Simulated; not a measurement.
Q: SiNi$_{2}$ in space group Pnma (No. 62; Si on 4c, Ni on 4c, Ni on 4c) is relaxed with PBEsol in a plane-wave PAW code. What lattice parameters of the conventional cell result?

A: a = 4.922 Å, b = 3.696 Å, c = 7.004 Å.

Q: Give the free coordinates with the occupied sites.

A: In one choice of origin and axes:

```csv
atom,site,symmetry,x,y,z
Si,4c,.m.,0.2085,0.7500,0.1135
Ni,4c,.m.,0.4577,0.2500,0.2927
Ni,4c,.m.,0.1712,0.7500,0.4398
```

Q: Is it a metal or does it have a gap at this level?

A: No gap at this level.

The cell was relaxed with PBEsol under the symmetry of its start; of distortions, only those at the zone centre were tested. The run is not spin-polarised.

Potentials: the later of the program's two PAW sets.
